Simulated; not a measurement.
NaCl (CsCl type, Pm-3m) at seven volumes, PBEsol in a plane-wave PAW code, scaled uniformly. One row is withheld.

```tsv
V (Å³/atom)	P (GPa)	gap on the k-mesh (eV)
18.637	3.37	4.35
19.251	2.05	4.22
19.865	0.93	4.10
20.480	0.00	4.00
21.094	-0.79	3.90
21.709	-1.46	3.81
22.323	?	?
```

Problem. Fit the shown pressures and predict the withheld one.

Solution. Third-order Birch–Murnaghan: P = (3/2)B₀(x^(7/2) − x^(5/2))[1 + (3/4)(B′ − 4)(x − 1)] with x = (V₀/V)^(2/3). Least squares on the six rows gives V₀ = 20.478 Å³/atom, B₀ = 28.65 GPa, B′ = 4.70. At V = 22.323, x = 0.9441 and P = -2.02 GPa. The run itself gave -2.02 GPa.

Problem. Do the same for the gap.

Solution. A parabola in y = ln(V/V₀) gives E_g = 4.00 + (-3.4)y + (4)y² eV; at y = 0.0863 that is 3.73 eV. The run gave 3.72 eV.

This is a known high-pressure phase of the composition, computed here at zero pressure and temperature. Symmetry was held in the PBEsol relaxation. At this level the phase is dynamically unstable (imaginary phonons).

Potentials: the earlier of the program's two PAW sets. The files were generated under PBE; for other functionals the program regenerates the frozen cores, and for LDA and PBEsol the local potential too.
